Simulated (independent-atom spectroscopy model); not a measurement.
# Electron backscattering and penetration of Nb

Material: Nb, density 8.57 g/cm³ (nominal value). Simulated by single-scattering Monte Carlo in a thick homogeneous target (6000 tracks per energy, so values carry statistical noise): Dirac partial-wave elastic cross sections of free atoms and continuous slowing down by the Joy-Luo formula, without straggling or secondary electrons. Tracks are followed down to 3 % of the beam energy or 100 eV, whichever is larger.

Input settings:

```yaml
task: "sem"
elements: ["Nb"]
counts: [1]
density: 8.57   # g/cm^3
beam_energy: [2, 3, 25]   # keV
tilt: 45   # deg
```

Beam tilt 45° from the normal.

```csv
beam (keV),backscatter coefficient,mean exit energy / beam energy,depth holding 99 % of tracks (nm),median deposition depth (nm),radius holding 90 % of exits (nm)
2,0.44,0.72,31,7.7,17
3,0.45,0.74,54,14,30
25,0.48,0.77,1500,410,850
```

Run: 0.88 s of CPU time on 1 thread of Intel(R) Xeon(R) Processor @ 2.60GHz (shared host), peak memory 0.87 GiB.
